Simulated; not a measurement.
A generated cell, not matched to a known phase here, of KSnCl3: Pnma (No. 62), oP20, AFLOW prototype AB3C_oP20_62_c_cd_a (as in CaTiO3); a = 7.858 Å, b = 10.639 Å, c = 7.329 Å, α = β = γ = 90.00°; K 4c (0.081, 0.750, 0.470); Sn 4a (0.000, 0.000, 0.000); Cl 4c (0.043, 0.250, 0.122); Cl 8d (0.196, 0.061, 0.689). Level of theory: r2SCAN (plane waves to 500 eV, PAW, scalar-relativistic). Element references, the lowest calculated here: K (C2/m, a slightly distorted form of the ambient body-centred cubic structure), Sn (Fd-3m), Cl (Cmce); gases are represented by their molecular solids.

Question: Estimate the formation energy of this Pnma form of KSnCl3 from the elements that r2SCAN returns for this input.

Answer: -1.52 eV/atom.

A lower structure of this composition may exist.

Static energies, no anion corrections, no zero-point energy. Values are rounded to 0.01 eV/atom. Not shown to be the ambient phase of their composition (a lower form may be missing, and a cell relaxed within its start's symmetry can be a saddle point): KSnCl3 (Pnma). Spin-orbit coupling is missing from these energies, which matters for elements this heavy. The compounds carry no spin polarisation.
